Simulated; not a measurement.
LaAl2Si2:
```cif
data_Al2LaSi2
_chemical_formula_sum 'La1 Al2 Si2'
_space_group_name_H-M_alt 'P-3m1'
_space_group_IT_number 164
_space_group_name_Hall '-P 3 2"'
_cell_length_a 4.24822
_cell_length_b 4.24822
_cell_length_c 6.99356
_cell_angle_alpha 90.000
_cell_angle_beta 90.000
_cell_angle_gamma 120.000
loop_
_atom_site_label
_atom_site_type_symbol
_atom_site_symmetry_multiplicity
_atom_site_Wyckoff_symbol
_atom_site_fract_x
_atom_site_fract_y
_atom_site_fract_z
_atom_site_occupancy
La1 La 1 a 0.00000 0.00000 0.00000 1
Al1 Al 2 d 0.66667 0.33333 0.36296 1
Si1 Si 2 d 0.33333 0.66667 0.27303 1
```

Relaxed with PBE.

**Question.** Decompose the optical modes at the zone centre into irreducible representations, and say which are infrared and Raman allowed.

**Answer.** Point group -3m: Γ_opt = 2A1g + 2A2u + 2Eg + 2Eu. Infrared: A2u, Eu. Raman: A1g, Eg.

**Question.** Assign frequencies (DFPT, plane-wave PAW PBE).

**Answer.** Eg 130, Eu 146, A2u 172, A1g 222, A2u 316, A1g 326, Eu 353, Eg 362 cm⁻¹.

The workflow started from a Materials Project entry (that database holds measured and hypothetical structures alike); the Crystallography Open Database copy checked does not list it. Its standing as an ambient phase is unchecked. The PBE relaxation kept the symmetry of its start; of distortions, only those at the zone centre were tested. As this level gives no gap, phonon frequencies hold no LO–TO term and depend on the k-mesh and smearing (Fermi–Dirac, 0.1 eV here). Spin–orbit coupling is left out wherever it is not named.

Potentials: the later of the program's two PAW sets.
